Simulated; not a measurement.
**RaBr2 in the fluorite structure**

The computed numbers are results of r²SCAN, scalar-relativistic (no spin polarisation) in a plane-wave PAW code at 600 eV, Γ-centred 6×6×6 mesh, 0.05 eV Gaussian smearing; PAW files: the program's generated set soft_2.

```
Ra Br
1.0
     0.00000    3.95468    3.95468
     3.95468    0.00000    3.95468
     3.95468    3.95468    0.00000
Ra Br
1 2
Direct
  0.00000 0.00000 0.00000
  0.25000 0.25000 0.25000
  0.75000 0.75000 0.75000
```

The cell came from substitution into a structure type; whether the compound takes it is for experiment to say.

Cell and atoms are those of this level's equilibrium.

The cell has space group Fm-3m (read at 0.01 Å). In it the stress is 0.00, 0.00, 0.00, 0.00, 0.00, 0.00 GPa and the largest force component 0.000 eV/Å. Each change below starts from this cell, without further relaxation. Stress is in GPa, positive in compression, in the order xx, yy, zz, yz, xz, xy; energies are counted from the cell above.

Problem. What happens when atom 2 (Br) is moved by 0.20 Å along x?

Solution. The energy changes by 42.0 meV per cell, and the force on it along the shift is -0.424 eV/Å (−F/u = 2.12 eV/Å²). Stress: 0.23, 0.16, 0.16, -0.71, 0.00, 0.00. The gap on the mesh goes from 4.90 eV to 4.86 eV.
| atom | Fx (eV/Å) | Fy | Fz |
| --- | --- | --- | --- |
| Ra1 | 0.246 | 0.000 | 0.000 |
| Br2 | -0.424 | 0.000 | 0.000 |
| Br3 | 0.178 | 0.000 | 0.000 |
In a harmonic crystal the energy would rise by −½F·u = ½ × 2.12 × 0.20² eV = 42.4 meV, which matches.

Problem. What stress follows from an engineering strain of -2 % in xz, atoms carried along?

Solution. 0.02, 0.02, 0.02, 0.00, 0.28, 0.00 GPa; the energy changes by 2.1 meV per cell.
| atom | Fx (eV/Å) | Fy | Fz |
| --- | --- | --- | --- |
| Ra1 | 0.000 | 0.000 | 0.000 |
| Br2 | 0.000 | 0.054 | 0.000 |
| Br3 | 0.000 | -0.054 | 0.000 |
The change of the stress over the strain gives a clamped-atom stiffness of about 14.0 GPa for this component.
In a harmonic crystal the energy would rise by V(½Cε² − σ₀ε), with σ₀ the stress of the unstrained cell, = 2.2 meV, which matches.

Problem. All atoms and the cell are disturbed at random:
```
CELL_PARAMETERS angstrom
-0.04383 3.97803 4.01981
4.01636 0.02829 3.94768
3.99793 3.88747 0.04673
ATOMIC_POSITIONS crystal
Ra 0.00352 0.02525 0.96373
Br 0.24300 0.22797 0.28930
Br 0.75349 0.74678 0.74697
```
Give the energy change, the stress and the forces.

Solution. 178.7 meV per cell; stress 0.40, 0.82, 0.63, -1.25, -0.83, 0.99 GPa. The gap on the mesh goes from 4.90 eV to 4.76 eV.
```tsv
atom	Fx (eV/Å)	Fy	Fz
Ra1	0.435	0.685	-0.650
Br2	-0.604	-0.626	0.637
Br3	0.169	-0.059	0.013
```

Kohn–Sham gaps of semilocal functionals lie under measured ones, often by a third or more. No spin–orbit coupling, a notable omission for heavy elements.

Timing: 4 timed runs behind this (r2SCAN single point; inputs of 3 atoms) took 24 to 52 s of wall time each, on 4 threads (processor not recorded). The program was a development build.
